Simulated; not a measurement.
WGe2N4:
```yaml
crystal:
  lattice:
    - [3.02239, 0.00000, 0.00000]
    - [-1.51120, 2.61747, 0.00000]
    - [0.00000, 0.00000, 41.00000]
  atoms:
    - { symbol: N, position: [0.33333, 0.66667, 0.40954] }
    - { symbol: Ge, position: [0.66667, 0.33333, 0.42453] }
    - { symbol: N, position: [0.66667, 0.33333, 0.47031] }
    - { symbol: W, position: [0.00000, 0.00000, 0.50000] }
    - { symbol: N, position: [0.66667, 0.33333, 0.52969] }
    - { symbol: Ge, position: [0.66667, 0.33333, 0.57547] }
    - { symbol: N, position: [0.33333, 0.66667, 0.59046] }
```
The layer is periodic in x and y and isolated along z.

Relaxed with PBE.

Question: All from the unnamed program at the PBE level (PAW), unless another level is named. Give the electron effective mass, in the valley at K.

Answer: 0.30 mₑ.

Question: Next, the ionisation potential (Kohn–Sham)?

Answer: 5.29 eV.

Question: Next, the electron effective mass with spin–orbit coupling, in the valley at K?

Answer: 0.26 mₑ.

Space group P-6m2 (MA2Z4 (prismatic core, outer Z over the empty site)-type). The layer was typed in or built on a layer type; whether it exists free-standing was not checked. The cell was relaxed with PBE under the symmetry of its start; its stability against distortions is not shown here. No spin polarisation was allowed. Spin–orbit coupling is left out wherever it is not named.

Potentials: the later of the program's two PAW sets.

Edges and masses are those of Kohn–Sham bands, whose gap is no quasiparticle gap.
